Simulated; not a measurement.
Polymorphs of ZnS, each relaxed with LDA (plane waves, PAW):

A: rock salt (Fm-3m)
a = b = c = 4.966 Å, α = β = γ = 90.00°

```csv
atom,site,symmetry,x,y,z
Zn,4a,m-3m,0.0000,0.0000,0.0000
S,4b,m-3m,0.5000,0.5000,0.5000
```

B: zinc blende (F-43m)
a = 5.2968 Å, b = 5.2968 Å, c = 5.2968 Å, α = 90.00°, β = 90.00°, γ = 90.00°

```csv
atom,site,symmetry,x,y,z
Zn,4a,-43m,0.0000,0.0000,0.0000
S,4c,-43m,0.2500,0.2500,0.2500
```

Put the candidates in order of energy per atom at 0 K, lowest first, for LDA.

B (+0 meV/atom), A (+275 meV/atom)

Give each one's gap.

A no gap; B 2.12 eV.

Not the usual ambient phase: A. All cells were relaxed under the symmetry of their starts (and spin orders); stability against distortions was not tested throughout.

Energies hold the estimated change up to a 700 eV cutoff; steps of a few meV lie near the error of the meshes.

Potentials: the earlier of the program's two PAW sets. The files were generated under PBE; for other functionals the program regenerates the frozen cores, and for LDA and PBEsol the local potential too.
